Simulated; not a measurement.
A distorted cell of ZrS2 (CdI2 type):

```yaml
crystal:
  lattice:
    - [3.63482, 0.00000, 0.00000]
    - [-1.81741, 3.14785, 0.00000]
    - [0.00000, 0.00000, 5.71966]
  atoms:
    - { symbol: Zr, position: [0.00000, 0.00000, 0.00000] }
    - { symbol: S, position: [0.33333, 0.66667, 0.25534] }
    - { symbol: S, position: [0.67575, 0.46888, 0.74466] }
```

Computed with PBE-D3(BJ) (plane waves to 420 eV, PAW, scalar-relativistic). k mesh 8×8×5 (Γ-centred), Fermi-Dirac smearing 0.05 eV. E stands for the smeared free energy. Compression counts positive. ZrS2 is run without spin polarisation. ZrS2 was relaxed with its symmetry unable to fall.

**Question.** What forces act on the atoms (eV/Å, Cartesian)?

**Answer.** 
```json
[
 {"atom": "Zr1", "Fx": "0.402", "Fy": "1.914", "Fz": "2.003"},
 {"atom": "S2", "Fx": "-0.461", "Fy": "1.068", "Fz": "0.050"},
 {"atom": "S3", "Fx": "0.058", "Fy": "-2.982", "Fz": "-2.053"}
]
```

**Question.** What is the stress tensor (GPa)?

**Answer.** 
```
   -1.4      1.8     -1.3
    1.8      8.4     14.0
   -1.3     14.0      7.9
```
The pressure, a third of the trace, is 5.0 GPa.

**Question.** In it atom 3 sits (-0.213, 0.427, 0.000) Å away from its relaxed site. What is its energy relative to the relaxed cell?

**Answer.** 590 meV/cell.

(A displaced cell: forces are minus the slopes of the energy, force constants its curvatures, and phonons follow from these.)
